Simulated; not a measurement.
Polymorphs of SiO$_{2}$, each relaxed with PBEsol (plane waves, PAW):

A: P4_2/nmc
a = 2.8213 Å, b = 2.8213 Å, c = 8.6054 Å, α = 90.00°, β = 90.00°, γ = 90.00°

```
atom  site  symmetry       x       y       z
----  ----  --------  ------  ------  ------
Si      2a      -4m2  0.0000  0.0000  0.0000
O       4d      2mm.  0.0000  0.5000  0.0993
```

B: P4_32_12
a = b = 5.0284 Å, c = 7.0105 Å, α = β = γ = 90.00°

| atom | site | symmetry | x | y | z |
|---|---|---|---|---|---|
| Si | 4a | ..2 | 0.2020 | 0.2020 | 0.0000 |
| O | 8b | 1 | 0.3981 | 0.2604 | 0.1783 |

C: Pbcn
a = 4.0814 Å, b = 5.0406 Å, c = 4.4956 Å, α = 90.00°, β = 90.00°, γ = 90.00°

```csv
atom,site,symmetry,x,y,z
Si,4c,.2.,0.0000,0.1521,0.2500
O,8d,1,0.2684,0.3828,0.0802
```

### Question
Put the candidates in order of energy per atom at 0 K, lowest first, for PBEsol.

### Answer
B (+0 meV/atom), C (+121 meV/atom), A (+223 meV/atom)

### Question
Give each one's gap.

### Answer
A 5.04 eV; B 5.57 eV; C 5.64 eV.

Constructed cells (a structure type filled with these elements, in neither database checked): A. Not the usual ambient phase: A; B; C. All cells were relaxed under the symmetry of their starts (and spin orders); stability against distortions was not tested throughout.

Energies hold the estimated change up to a 700 eV cutoff; steps of a few meV lie near the error of the meshes.

Potentials: the earlier of the program's two PAW sets. The files were generated under PBE; for other functionals the program regenerates the frozen cores, and for LDA and PBEsol the local potential too.
